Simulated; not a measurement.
Input:

Input:
```yaml
crystal:
  lattice:
    - [3.0031700531, 0.0, 0.0]
    - [-1.5015850266, 2.6008215579, 0.0]
    - [0.0, 0.0, 40.0]
  periodic: [true, true, false]
  atoms:
    - { symbol: N, position: [0.3333333333, 0.6666666667, 0.4132080996] }
    - { symbol: Si, position: [0.6666666667, 0.3333333333, 0.4256046668] }
    - { symbol: N, position: [0.6666666667, 0.3333333333, 0.4689314973] }
    - { symbol: Mo, position: [0.0, 0.0, 0.5] }
    - { symbol: N, position: [0.6666666667, 0.3333333333, 0.5310685027] }
    - { symbol: Si, position: [0.6666666667, 0.3333333333, 0.5743953332] }
    - { symbol: N, position: [0.3333333333, 0.6666666667, 0.5867919004] }
kpoints:
  mp_grid: { grid: [18, 18, 1] }
hamiltonian:
  xc: r2scan
  dispersion: d4
  pseudopotentials: { kind: paw }
scf:
  occupations: { method: gaussian, width: 0.005 }
relax:
  f_tol: 0.005
  max_steps: 150
output:
  eigenvalues: true
  stress: true
  write_potential: true
  volumetric_format: []
```

Output (shortened):

```
WARN output.stress: scf.convergence.dr2_threshold = 2.5e-8 eV (the default of a walk held to its f_tol) is looser than the 7e-10 eV advised for a printed …
Pseudopotential: N, paw, valence charge 5
Pseudopotential: Si, paw, valence charge 4
Pseudopotential: Mo, paw, valence charge 14
Functional definition: r2SCAN
Crystal: 7 atoms, lattice volume = 312.428 Å³
Basis set: ecut = 500 eV, 8077 PW (Γ), exchange–correlation on 96×96×1200 points (64 copies of the dense FFT grid, shifted against one another)
Bands: 28, of which v1, the nominal top of the filled ones, is band 21 counted from 1 (20 counted from 0)
Symmetry: 12 space group operations
Space group: P-6m2 (ITA 187), of the structure as read, at distance tolerance 6.8e-5 Å
k-points: 37 of 324 (time reversal used)
SCF iter   1: F=—  HF=-7792.712698 eV  |F-HF|=—  |Δ(HF+E_count)|=         —  Δρ=6.49e-3  dr2=2.52e-1  dr2_τ=5.85e-1  ethr=1.77e-3  ⟨swp⟩=15.1  Hψ=9310  notcnv=0
preconditioner: auto → Resta (q_TF=auto, 1.953 Å⁻¹)
SCF iter   2: F=—  HF=-7792.862553 eV  |F-HF|=—  |Δ(HF+E_count)|=   1.50e-1  Δρ=5.73e-3  dr2=1.55e-1  dr2_τ=2.38e-2  ethr=6.01e-4  ⟨swp⟩=4.9  Hψ=3103  notcnv=0  defer=59
SCF iter   3: F=—  HF=-7792.839997 eV  |F-HF|=—  |Δ(HF+E_count)|=   2.26e-2  Δρ=2.39e-3  dr2=1.01e-2  dr2_τ=8.04e-4  ethr=3.69e-4  ⟨swp⟩=3.0  Hψ=1727  notcnv=0  defer=59
SCF iter   4: F=—  HF=-7792.843246 eV  |F-HF|=—  |Δ(HF+E_count)|=   3.25e-3  Δρ=7.90e-4  dr2=2.22e-3  dr2_τ=4.33e-4  ethr=2.41e-5  ⟨swp⟩=5.1  Hψ=3253  notcnv=0  defer=55
SCF iter   5: F=—  HF=-7792.842934 eV  |F-HF|=—  |Δ(HF+E_count)|=   3.12e-4  Δρ=2.11e-4  dr2=8.43e-5  dr2_τ=1.64e-5  ethr=5.28e-6  ⟨swp⟩=3.9  Hψ=2323  notcnv=0  defer=55
SCF iter   6: F=—  HF=-7792.842772 eV  |F-HF|=—  |Δ(HF+E_count)|=   1.62e-4  Δρ=8.42e-5  dr2=1.42e-5  dr2_τ=1.61e-6  ethr=2.01e-7  ⟨swp⟩=3.9  Hψ=2713  notcnv=0  defer=55
SCF iter   7: F=—  HF=-7792.842784 eV  |F-HF|=—  |Δ(HF+E_count)|=   1.21e-5  Δρ=2.46e-5  dr2=1.88e-6  dr2_τ=3.97e-7  ethr=3.37e-8  ⟨swp⟩=2.8  Hψ=2023  notcnv=0  defer=55
SCF iter   8: F=-7792.842785 eV  HF=-7792.842785 eV  |F-HF|=2.69e-7  |Δ(HF+E_count)|=   8.14e-7  Δρ=7.45e-6  dr2=1.46e-7  dr2_τ=1.43e-8  ethr=1.49e-9  ⟨swp⟩=33.3  Hψ=14193  notcnv=0
SCF 1 converged in 8 iterations: F = -7792.842785 eV  dr2 = 1.46e-7
relax step   1: F+E_penalty+E_count = -7792.84278515 eV  Δ(F+E_penalty+E_count) = +0.000e0 eV  max|allowed force component| = 7.961e-1 eV/Å  Δτ_max = 0.0000 Å  (8 SCF iters, dr2 threshold 6.25e-7 eV, accepted)
Crystal: 7 atoms, lattice volume = 312.428 Å³
iter 1 solved again at ethr=2.07e-4 eV; its pass at ethr=3.10e-3 eV (dr2=8.69e-2 eV) is discarded
SCF iter   1: F=—  HF=-7792.832888 eV  |F-HF|=—  |Δ(HF+E_count)|=         —  Δρ=5.74e-3  dr2=8.70e-2  dr2_τ=3.17e-1  ethr=2.07e-4  ⟨swp⟩=3.2  Hψ=5317  notcnv=0  defer=51
preconditioner: auto → Resta (q_TF=auto, 1.953 Å⁻¹)
SCF iter   2: F=—  HF=-7792.883146 eV  |F-HF|=—  |Δ(HF+E_count)|=   5.03e-2  Δρ=2.73e-3  dr2=1.27e-2  dr2_τ=8.51e-4  ethr=2.07e-4  ⟨swp⟩=3.5  Hψ=1867  notcnv=0  defer=51
SCF iter   3: F=—  HF=-7792.882768 eV  |F-HF|=—  |Δ(HF+E_count)|=   3.78e-4  Δρ=1.44e-3  dr2=6.96e-3  dr2_τ=5.72e-4  ethr=3.02e-5  ⟨swp⟩=4.9  Hψ=2732  notcnv=0  defer=51
SCF iter   4: F=—  HF=-7792.882405 eV  |F-HF|=—  |Δ(HF+E_count)|=   3.63e-4  Δρ=6.47e-4  dr2=1.23e-3  dr2_τ=2.20e-4  ethr=1.66e-5  ⟨swp⟩=3.8  Hψ=2370  notcnv=0  defer=51
SCF iter   5: F=—  HF=-7792.882380 eV  |F-HF|=—  |Δ(HF+E_count)|=   2.45e-5  Δρ=1.69e-4  dr2=3.46e-5  dr2_τ=6.99e-6  ethr=9.43e-8  ⟨swp⟩=34.2  Hψ=17954  notcnv=0
SCF iter   6: F=-7792.882413 eV  HF=-7792.882413 eV  |F-HF|=4.91e-7  |Δ(HF+E_count)|=   3.23e-5  Δρ=5.17e-5  dr2=6.54e-6  dr2_τ=9.07e-7  ethr=8.23e-8  ⟨swp⟩=25.2  Hψ=14147  notcnv=0
SCF 2 converged in 6 iterations: F = -7792.882413 eV  dr2 = 6.54e-6
relax step   2: F+E_penalty+E_count = -7792.88241312 eV  Δ(F+E_penalty+E_count) = -3.963e-2 eV  max|allowed force component| = 3.416e-1 eV/Å  Δτ_max = 0.0710 Å  (6 SCF iters, dr2 threshold 3.96e-5 eV, accepted)
Crystal: 7 atoms, lattice volume = 312.428 Å³
SCF iter   1: F=—  HF=-7792.890391 eV  |F-HF|=—  |Δ(HF+E_count)|=         —  Δρ=1.29e-3  dr2=4.17e-3  dr2_τ=1.03e-2  ethr=1.30e-4  ⟨swp⟩=3.8  Hψ=2749  notcnv=0  defer=53
preconditioner: auto → Resta (q_TF=auto, 1.953 Å⁻¹)
SCF iter   2: F=—  HF=-7792.891063 eV  |F-HF|=—  |Δ(HF+E_count)|=   6.72e-4  Δρ=7.62e-4  dr2=1.11e-3  dr2_τ=5.27e-5  ethr=9.93e-6  ⟨swp⟩=4.7  Hψ=3173  notcnv=0  defer=53
SCF iter   3: F=—  HF=-7792.891470 eV  |F-HF|=—  |Δ(HF+E_count)|=   4.07e-4  Δρ=5.09e-4  dr2=1.57e-3  dr2_τ=1.63e-4  ethr=2.65e-6  ⟨swp⟩=4.1  Hψ=2623  notcnv=0  defer=53
SCF iter   4: F=—  HF=-7792.891218 eV  |F-HF|=—  |Δ(HF+E_count)|=   2.52e-4  Δρ=1.17e-4  dr2=2.63e-5  dr2_τ=3.70e-6  ethr=2.65e-6  ⟨swp⟩=3.6  Hψ=1966  notcnv=0  defer=53
SCF iter   5: F=-7792.891229 eV  HF=-7792.891231 eV  |F-HF|=2.13e-6  |Δ(HF+E_count)|=   1.24e-5  Δρ=4.47e-5  dr2=5.63e-6  dr2_τ=8.47e-7  ethr=1.74e-8  ⟨swp⟩=33.1  Hψ=16535  notcnv=0
SCF 3 converged in 5 iterations: F = -7792.891229 eV  dr2 = 5.63e-6
relax step   3: F+E_penalty+E_count = -7792.89122875 eV  Δ(F+E_penalty+E_count) = -8.816e-3 eV  max|allowed force component| = 4.718e-2 eV/Å  Δτ_max = 0.0176 Å  (5 SCF iters, dr2 threshold 7.29e-6 eV, accepted)
Crystal: 7 atoms, lattice volume = 312.428 Å³
SCF iter   1: F=—  HF=-7792.891484 eV  |F-HF|=—  |Δ(HF+E_count)|=         —  Δρ=1.13e-4  dr2=6.28e-5  dr2_τ=1.73e-5  ethr=3.59e-7  ⟨swp⟩=3.6  Hψ=2904  notcnv=0  defer=53
preconditioner: auto → Resta (q_TF=auto, 1.953 Å⁻¹)
SCF iter   2: F=—  HF=-7792.891303 eV  |F-HF|=—  |Δ(HF+E_count)|=   1.82e-4  Δρ=7.11e-5  dr2=1.51e-5  dr2_τ=1.38e-6  ethr=1.50e-7  ⟨swp⟩=3.7  Hψ=2524  notcnv=0  defer=51
SCF iter   3: F=—  HF=-7792.891304 eV  |F-HF|=—  |Δ(HF+E_count)|=   1.44e-6  Δρ=4.50e-5  dr2=8.20e-6  dr2_τ=1.20e-6  ethr=3.60e-8  ⟨swp⟩=3.3  Hψ=1954  notcnv=0  defer=51
SCF iter   4: F=—  HF=-7792.891304 eV  |F-HF|=—  |Δ(HF+E_count)|=   4.51e-7  Δρ=1.50e-5  dr2=3.94e-7  dr2_τ=5.17e-8  ethr=1.95e-8  ⟨swp⟩=2.9  Hψ=1648  notcnv=0  defer=51
SCF iter   5: F=-7792.891304 eV  HF=-7792.891304 eV  |F-HF|=1.57e-8  |Δ(HF+E_count)|=   2.53e-7  Δρ=3.61e-6  dr2=3.25e-8  dr2_τ=4.29e-9  ethr=3.31e-10  ⟨swp⟩=24.8  Hψ=12723  notcnv=0
SCF 4 converged in 5 iterations: F = -7792.891304 eV  dr2 = 3.25e-8
relax step   4: F+E_penalty+E_count = -7792.89130385 eV  Δ(F+E_penalty+E_count) = -7.510e-5 eV  max|allowed force component| = 4.549e-3 eV/Å  Δτ_max = 0.0013 Å  (5 SCF iters, dr2 threshold 1.39e-7 eV, accepted)
Crystal: 7 atoms, lattice volume = 312.428 Å³
iter 1 solved again at ethr=7.74e-11 eV; its pass at ethr=3.10e-3 eV (dr2=3.25e-8 eV) is discarded
SCF iter   1: F=—  HF=-7792.891304 eV  |F-HF|=—  |Δ(HF+E_count)|=         —  Δρ=3.61e-6  dr2=3.25e-8  dr2_τ=4.25e-9  ethr=7.74e-11  ⟨swp⟩=1.0  Hψ=2960  notcnv=0
preconditioner: auto → Resta (q_TF=auto, 1.953 Å⁻¹)
SCF iter   2: F=-7792.891304 eV  HF=-7792.891304 eV  |F-HF|=9.30e-9  |Δ(HF+E_count)|=   1.63e-8  Δρ=1.96e-6  dr2=6.50e-9  dr2_τ=6.33e-10  ethr=5.95e-11  ⟨swp⟩=13.8  Hψ=11468  notcnv=0
SCF 5 converged in 2 iterations: F = -7792.891304 eV  dr2 = 6.50e-9
relax step   5: F+E_penalty+E_count = -7792.89130386 eV  Δ(F+E_penalty+E_count) = -9.934e-9 eV  max|allowed force component| = 4.778e-3 eV/Å  Δτ_max = 0.0000 Å  (2 SCF iters, accepted)
Crystal: 7 atoms, lattice volume = 312.428 Å³
iter 1 solved again at ethr=1.55e-11 eV; its pass at ethr=3.10e-3 eV (dr2=6.53e-9 eV) is discarded
SCF iter   1: F=—  HF=-7792.891304 eV  |F-HF|=—  |Δ(HF+E_count)|=         —  Δρ=1.96e-6  dr2=6.50e-9  dr2_τ=6.34e-10  ethr=1.55e-11  ⟨swp⟩=1.0  Hψ=5514  notcnv=0
preconditioner: auto → Resta (q_TF=auto, 1.953 Å⁻¹)
SCF iter   2: F=-7792.891304 eV  HF=-7792.891304 eV  |F-HF|=3.89e-9  |Δ(HF+E_count)|=   6.37e-9  Δρ=1.14e-6  dr2=2.62e-9  dr2_τ=1.83e-10  ethr=1.55e-11  ⟨swp⟩=15.2  Hψ=10352  notcnv=0
SCF 6 converged in 2 iterations: F = -7792.891304 eV  dr2 = 2.62e-9
WARN: The output density's exchange-correlation potential varies sharply where the density is thin …
the relaxation is at rest under the 12 symmetry operations that the run kept from its start: a minimum is not shown …
SCF converged after 2 iterations
Stability not checked: this state was not tested for a lower state beside it, because too few of the mixer's solves of this state at the end of the SCF gave a …
Free energy (F): -7792.891304 eV
Harris-Foulkes:  -7792.891304 eV  (|F-HF|=3.89e-9)
Internal energy: -7792.891304 eV  (E = F + TS)
E sigma→0 (E₀):  -7792.891304 eV
Fermi energy:    -4.622670 eV
--- Per-component energies (eV) ---
  E_band       = -832.615097
  E_kinetic    = 1054.704021
  E_local      = -153873.881503  (includes V_loc(G=0)·N_el)
  E_nonlocal   = 364.394521
  E_hartree    = 76252.859655
  E_xc         = -522.555734
  E_vxc        = -698.324828  (∫ρ·V_xc dr)
  E_paw        = -4770.512623  (= ΣΔE_a)
  E_vpaw       = -226.490787  (= ΣTr[D̂ρ^β])
  E_aug_tail   = 0.000095  (compensation charges beyond the density's cutoff)
  E_vtau       = 41.266005  (kinetic-family band-sum trace: ∫τ·v_τ [+ j·A + Jᵃ·Aᵃ] dr)
  E_ewald      = 73703.299602
  E_disp       = -0.707010  (pairwise vdW)
  E_core_change = -0.492328  (= ΣΔE_core)
  E_smearing   =  0.000000  (= −TS)
  E_closure    = 0.000000  (closes the sum)
  Σ components = -7792.891304   (vs F -7792.891304, Δ=0.00e0)
  [band-id]    e_kinetic+e_local+e_nonlocal+2·e_hartree+e_vxc+e_vpaw+e_augmentation_tail+e_vtau = -832.613166   (vs E_band -832.615097, Δ=1.93e-3)
--- Forces (eV/Å), atoms counted from 1 ---
  atom   1  N      0.00000000     0.00000000    -0.00056776
  atom   2  Si     0.00000000     0.00000000    -0.00477175
  atom   3  N      0.00000000     0.00000000     0.00307102
  atom   4  Mo     0.00000000     0.00000000     0.00000000
  atom   5  N      0.00000000     0.00000000    -0.00307102
  atom   6  Si     0.00000000     0.00000000     0.00477175
  atom   7  N      0.00000000     0.00000000     0.00056776
  max |Σ_I F_I| component: 1.02e-15 eV/Å
--- 2D stress c σ (N/m, compression-positive) ---
      -25.216319       0.000000       0.000000
        0.000000     -25.216319       0.000000
        0.000000       0.000000       0.000000
  P = ½ c Tr σ = -25.2163 N/m
--- Band table (eV; the first three rows and the last of 37) ---
  k-point 0: bands = ["-68.8199", "-42.1121", "-41.8610", "-41.8610", "-24.6133", "-24.4760", "-22.1350", "-20.7849", "-14.0102", "-11.0689", "-9.8780", "-9.8780", "-9.4618", "-9.4618", "-9.2719", "-9.2719", "-9.0716", "-8.2192", "-8.2192", "-7.5723", …
  k-point 1: bands = ["-68.8173", "-42.1076", "-41.8833", "-41.8658", "-24.5658", "-24.4313", "-22.0987", "-20.7844", "-13.9678", "-11.0904", "-10.0382", "-9.8603", "-9.7159", "-9.5203", "-9.4613", "-9.2829", "-8.9892", "-8.2698", "-8.2595", "-7.5033", …
  k-point 2: bands = ["-68.8099", "-42.0947", "-41.9469", "-41.8795", "-24.4251", "-24.2987", "-21.9948", "-20.7840", "-13.8535", "-11.1721", "-10.5060", "-10.3293", "-9.8584", "-9.8229", "-9.6819", "-9.2593", "-8.8482", "-8.4103", "-8.3178", "-7.4483", …
  k-point 36: bands = ["-68.7236", "-42.4007", "-42.2966", "-41.9428", "-21.8173", "-21.8156", "-21.2274", "-21.1971", "-14.6992", "-14.3729", "-13.5481", "-13.4627", "-11.8841", "-11.4089", "-10.2236", "-9.9785", "-9.8087", "-8.3099", "-7.8657", "-7.4879", …
  ° read free of the cell's end (the report's vacuum.weakly_bound_levels)
--- Relaxed structure (5 steps of the walk, 5 accepted, 0 SCFs on fresh bases) ---
  F+E_penalty+E_count = -7792.89130386 eV   max|allowed force component| = 4.778e-3 eV/Å
  cell:  # Å, volume = 312.4284 Å³
    - [3.0031700531177465, 2.886743762089934e-11, 0.0]
    - [-1.5015850265838735, 2.600821557870197, 0.0]
    - [0.0, 0.0, 40.0]
  atoms:
    - { symbol: N, position: [0.3333333333333332, 0.6666666666666665, 0.4148196968070424] }
    - { symbol: Si, position: [0.6666666666666666, 0.3333333333333332, 0.42618907875552536] }
    - { symbol: N, position: [0.6666666666666666, 0.3333333333333332, 0.46966202766058324] }
    - { symbol: Mo, position: [-5.286776307823466e-17, -4.7580986768957165e-17, 0.49999999999999994] }
    - { symbol: N, position: [0.6666666666666666, 0.3333333333333332, 0.5303379723394167] }
    - { symbol: Si, position: [0.6666666666666666, 0.3333333333333332, 0.5738109212444745] }
    - { symbol: N, position: [0.3333333333333332, 0.6666666666666665, 0.5851803031929574] }
```

Cost: around 9 core-minutes (rough) on shared cores.

This run is a variant of the relaxed cell: strain +4 % along x, +4 % along y, atoms relaxed.

The layer was typed in or built on a layer type; whether it exists free-standing was not checked. The strained cell keeps its size and symmetry.

Potentials: the later of the program's two PAW sets.

The program is a plane-wave DFT code.
